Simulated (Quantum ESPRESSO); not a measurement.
Field gradients of SrIF from the PAW reconstruction of the field gradient on a scalar-relativistic PBE ground state (a modified build of Quantum ESPRESSO, JTH datasets), 22.5 Ha, k-mesh 5×5×3 through Γ:

```xyz
6
Lattice="4.2761 0.0000 0.0000 0.0000 4.2761 0.0000 0.0000 0.0000 8.9788" Properties=species:S:1:pos:R:3 pbc="T T T"
Sr     2.1381     0.0000     1.3272
Sr     0.0000     2.1381     7.6516
I      2.1381     0.0000     6.0460
I      0.0000     2.1381     2.9328
F      2.1381     2.1381     0.0000
F      0.0000     0.0000     0.0000
```
The geometry is a computed Materials Project entry, not a measured one. It is SrIF in P4/nmm; whether this form has been observed was not checked. Stability against distortions was not tested. The layers lie 3.1 Å apart; this gap hangs on dispersion, and neither it nor the stacking was checked against the measured crystal.

Vzz is the sum of three terms, each taken along its main axis: the smooth valence density, the ions (nucleus and frozen core) with the augmentation charges of all other spheres, and the all-electron minus smooth density in the atom's own sphere. The split hangs on the datasets.  Cores are frozen. Against all-electron runs on small test molecules, this scheme's |Vzz| missed by −6 to +4 % (−29 % in KF) on F. Sr, I had no test against all-electron runs. Spin–orbit coupling is left out, a limit on I.

```json
[
 {"site": "Sr (atoms 1, 2)", "smooth valence density": "0.138", "ions and other spheres": "-0.134", "own sphere": "…", "Vzz (a.u.)": "…"},
 {"site": "I (atoms 3, 4)", "smooth valence density": "-0.075", "ions and other spheres": "0.068", "own sphere": "…", "Vzz (a.u.)": "…"},
 {"site": "F (atoms 5, 6)", "smooth valence density": "0.238", "ions and other spheres": "-0.244", "own sphere": "…", "Vzz (a.u.)": "…"}
]
```

Question: Complete the blanks.

Answer: 
- Sr (atoms 1, 2), own sphere: 0.371
- Sr (atoms 1, 2), Vzz (a.u.): 0.376
- I (atoms 3, 4), own sphere: -0.611
- I (atoms 3, 4), Vzz (a.u.): -0.617
- F (atoms 5, 6), own sphere: -0.033
- F (atoms 5, 6), Vzz (a.u.): -0.040
